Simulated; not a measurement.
LaBiS2O:
```yaml
crystal:
  lattice:
    - [4.03183, 0.00000, 0.00000]
    - [0.00000, 4.03183, 0.00000]
    - [0.00000, 0.00000, 14.02545]
  atoms:
    - { symbol: La, position: [0.50000, 0.00000, 0.58919] }
    - { symbol: La, position: [0.00000, 0.50000, 0.41081] }
    - { symbol: Bi, position: [0.00000, 0.50000, 0.86920] }
    - { symbol: Bi, position: [0.50000, 0.00000, 0.13080] }
    - { symbol: S, position: [0.50000, 0.00000, 0.89031] }
    - { symbol: S, position: [0.00000, 0.50000, 0.10969] }
    - { symbol: S, position: [0.00000, 0.50000, 0.69178] }
    - { symbol: S, position: [0.50000, 0.00000, 0.30822] }
    - { symbol: O, position: [0.00000, 0.00000, 0.50000] }
    - { symbol: O, position: [0.50000, 0.50000, 0.50000] }
```

Relaxed with r²SCAN+D4.

Problem. Give charges and volumes of the independent atoms from Bader basins, r²SCAN+D4 in a plane-wave PAW code.

Solution. 

```tsv
atom	Bader charge (e)	Bader volume (Å³)
La1	+2.08	19.5
Bi3	+1.33	23.1
S5	-0.99	29.1
S7	-1.09	29.6
O9	-1.33	12.7
```

Space group P4/nmm. The first step of the workflow began from a Materials Project structure, measured or hypothetical; the Crystallography Open Database copy checked does not list it. Whether it is the stable phase at ambient conditions was not checked. The cell was relaxed with r²SCAN+D4 under the symmetry of its start. At this level the phase is dynamically unstable (imaginary phonons). Scalar-relativistic: spin–orbit coupling is off unless named, which matters more the heavier the elements.

Potentials: the earlier of the program's two PAW sets. The files were generated under PBE; for other functionals the program regenerates the frozen cores, and for LDA and PBEsol the local potential too.
